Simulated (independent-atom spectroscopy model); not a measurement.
Simulated ion backscattering from a thin film (Rutherford cross sections with L'Ecuyer screening, mean atomic weights, no energy loss or resonances); ideal resolution, and atoms about as light as the ion give no peak. Conditions: 2 MeV ⁴He ions, scattering angle 165°.

**Question.** Which composition gives this spectrum?

```
energy (keV)  relative intensity
        1744                55.3
        1789               100.0
        1845                69.6
```

In this model the signal per atom, relative to the largest, is 0.397 for the peak at 1744, 0.575 for the peak at 1789, 1.00 for the peak at 1845.

A. Pr₅In₄Pt₂
B. PrInPt
C. PrIn₂Pt₂
D. PrInPt₄

**Answer.** A. Assignments: 1744 In, 1789 Pr, 1845 Pt. Intensity over signal per atom gives In 55.3/0.397 ≈ 140, Pr 100.0/0.575 ≈ 170, Pt 69.6/1.00 ≈ 70, in the ratio 4 : 5 : 2.
